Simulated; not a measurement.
Q: Cu$_{2}$Se (anti-fluorite, Fm-3m) is relaxed with DFT-PBEsol with PAW potentials. What lattice parameters of the conventional cell result?

A: a = 5.718 Å.

Q: Is it a metal or does it have a gap at this level?

A: No gap at this level.

The workflow started from a Materials Project entry (that database holds measured and hypothetical structures alike); the Crystallography Open Database copy checked does not list it. COD files the formula under space group No. 216, so this cell is another polymorph or a model. Whether it is the stable phase at ambient conditions was not checked. The PBEsol relaxation kept the symmetry of its start; of distortions, only those at the zone centre were tested. The run is not spin-polarised. A small band overlap can be real or an error of a semilocal functional. Spin–orbit coupling is left out wherever it is not named.

Potentials: the later of the program's two PAW sets.
